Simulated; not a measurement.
SnSe (Pnma), relaxed with PBE+D3(BJ) (plane waves, PAW): a = 11.5122 Å, b = 4.1743 Å, c = 4.3709 Å, α = β = γ = 90.00°.

```
Property                         Result
-------------------------------  ------
gap (eV)                           0.43
ΔH_f (eV/atom)                    -0.46
electron conductivity mass (mₑ)    0.13
```

The same phase is relaxed and computed with r²SCAN+D4 in the same code. What are the cell and these values now?

a = 11.673 Å, b = 4.123 Å, c = 4.650 Å, α = 90.00°, β = 90.00°, γ = 90.00°.

- gap (eV): 0.98
- ΔH_f (eV/atom): -0.48
- electron conductivity mass (mₑ): 0.25

All cells were relaxed under the symmetry of their starts (and spin orders); stability against distortions was not tested throughout. Spin–orbit coupling is left out wherever it is not named.

Potentials: the earlier of the program's two PAW sets. The files were generated under PBE; for other functionals the program regenerates the frozen cores, and for LDA and PBEsol the local potential too.

The program is a plane-wave DFT code.

Formation energies count from the lowest solids of the elements computed at the same level, not from gases.
